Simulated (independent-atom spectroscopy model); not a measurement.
# Cs₂As₂OF₁₀: electron backscattering and penetration

Material: Cs₂As₂OF₁₀, density 3.656 g/cm³ (from a DFT-relaxed cell). Monte Carlo simulation with 6000 electron tracks, free-atom Dirac elastic cross sections and the Joy-Luo stopping power; no straggling, secondaries or channelling.

Beam tilt 30° from the normal.

```
beam (keV)  backscatter coefficient  mean exit energy / beam energy  depth holding 99 % of tracks (nm)  median deposition depth (nm)  radius holding 90 % of exits (nm)
         2                     0.31                            0.68                                 67                            20                                 35
         3                     0.32                            0.70                                120                            36                                 64
        25                     0.36                            0.71                               3600                          1100                               2100
```

Run: 0.96 s of CPU time on 1 thread of Intel(R) Xeon(R) Processor @ 2.60GHz (shared host), peak memory 0.87 GiB.
